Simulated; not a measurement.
HfO$_{2}$ (P4_2/nmc), relaxed and computed with several functionals (plane waves, PAW).

| functional | a (Å) | c (Å) | V (Å³/atom) | gap (eV) | B₀ by P(V) fit (GPa) |
|---|---|---|---|---|---|
| LDA | 3.537 | 5.103 | 10.64 | 4.49 | 214 |
| HSE06 | 3.577 | 5.185 | 11.05 | 6.33 | 189 |
| PBE | 3.605 | 5.265 | 11.40 | 4.67 | 165 |

Not the usual ambient phase: HfO2, P4_2/nmc (Hf on 2a, O on 4d). All cells were relaxed under the symmetry of their starts (and spin orders); stability against distortions was not tested throughout. Rows with no word on spin ran without spin polarisation. Scalar-relativistic: spin–orbit coupling is off unless named, which matters more the heavier the elements.

Potentials: the earlier of the program's two PAW sets. The files were generated under PBE; for other functionals the program regenerates the frozen cores, and for LDA and PBEsol the local potential too.

The program is a plane-wave DFT code.
